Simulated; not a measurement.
## A plane-wave run on Te3Se

input.yaml

```yaml
crystal:
  lattice:
    - [4.896238, 0.0, 0.0]
    - [0.0, 4.896238, 0.0]
    - [0.0, 0.0, 4.896238]
  atoms:
    - { symbol: Te, position: [0.0, 0.5, 0.5] }
    - { symbol: Te, position: [0.5, 0.0, 0.5] }
    - { symbol: Te, position: [0.5, 0.5, 0.0] }
    - { symbol: Se, position: [0.0, 0.0, 0.0] }
  symmetry: { tolerance: 0.0003 }
kpoints:
  mp_grid: { grid: [7, 7, 7], shift: [0, 0, 0] }
  band_path:
    path:
      - [0.0, 0.0, 0.0]
      - [0.0, 0.5, 0.0]
      - [0.5, 0.5, 0.0]
      - [0.0, 0.0, 0.0]
      - [0.5, 0.5, 0.5]
      - [0.0, 0.5, 0.0]
      - [0.5, 0.5, 0.5]
      - [0.5, 0.5, 0.0]
    npoints: 20
magnetization:
  spin_polarized: false
scf:
  occupations: { method: fermi_dirac }
  lower_state_search: "off"
  max_iter: 200
hamiltonian:
  pseudopotentials: { kind: paw }
  xc: lda
basis:
  ecutwfc: 420
  fft_grid_basis: typed
output:
  forces: true
  stress: true
  eigenvalues: true
  bader: true
  populations: true
  elf: true
  write_potential: true
  volumetric_format: npy
  dos:
    e_range: [-12, 8]
    de: 0.05
    projected: { site_lists: { Se: [Se], Te: [Te] } }
  write_density: true
checkpoint:
  read: saved_state
```

Command:

```sh
dft run input.yaml --threads 1 --pin off --max-ram 2560MiB --backend cpu --events-out ev --progress --plain --runs-dir out
```

The saved state is an earlier solution for the same cell, perhaps on another mesh. 

Parts of the output:

```
Pseudopotentials: kind: paw
Pseudopotential: Te, paw, valence charge 16, recommended cutoff 420 eV (normal), Te.paw
Pseudopotential: Se, paw, valence charge 16, recommended cutoff 420 eV (normal), Se.paw
Functional definition: SPW92
  exchange = slater_x
  correlation = pw_c
Crystal: 4 atoms, lattice volume = 117.378 Å³
Basis set: ecut = 420 eV, 2301 PW (Γ)
Bands: 39, of which v1, the nominal top of the filled ones, is band 32 counted from 1 (31 counted from 0)
Symmetry: 48 space group operations
Space group: Pm-3m (ITA 221), of the structure as read, at distance tolerance 1.5e-3 Å
k-points: 20 of 343
Initial density: read from a saved state, or passed on in memory by an earlier SCF of this step, an earlier step, the calling program or the single point that the run made first
Functional: x = slater, c = lda
SCF iter   1: F=—  Δρ=1.19e-3  dr2=5.00e-3
SCF iter   2: F=—  Δρ=6.93e-4  dr2=1.88e-3
SCF iter   3: F=—  Δρ=1.00e-4  dr2=3.85e-5
SCF iter   4: F=—  Δρ=6.00e-5  dr2=3.81e-6
SCF iter   5: F=—  Δρ=1.37e-5  dr2=5.72e-7
SCF iter   6: F=-25862.8167 eV  Δρ=5.65e-6  dr2=7.55e-8
Free energy (F): -25862.8167 eV
Harris-Foulkes:  -25862.8167 eV  (|F-HF|=3.36e-8)
Internal energy: -25862.6662 eV  (E = F + TS)
E sigma→0 (E₀):  -25862.7414 eV
Entropy (-TS):   -0.1505 eV (-37.632 meV/atom)
Fermi energy:    9.0609 eV
--- Stress (GPa, compression-positive) ---
       -8.4461       0.0000       0.0000
        0.0000      -8.4461       0.0000
        0.0000       0.0000      -8.4461
  P = ⅓ Tr σ = -8.4461 GPa (-84.461 kbar)
--- Bader charges: 4 sites ---
  site symbol  charge [e]  shift [e]
     0     Te      0.1032     0.0000
     1     Te      0.1032     0.0000
     2     Te      0.1032     0.0000
     3     Se     -0.3097     0.0000
```

Origin: a known structure type with other elements, at an estimated volume, so it need not be a known compound. Caveats: many states at the Fermi level without spin polarisation, so a magnetic state may lie lower.

Run time, from a saved density: 25 s on 1 thread of Intel(R) Xeon(R) Platinum 8488C (Sapphire Rapids), with other jobs on the host, peak memory 0.61 GiB.
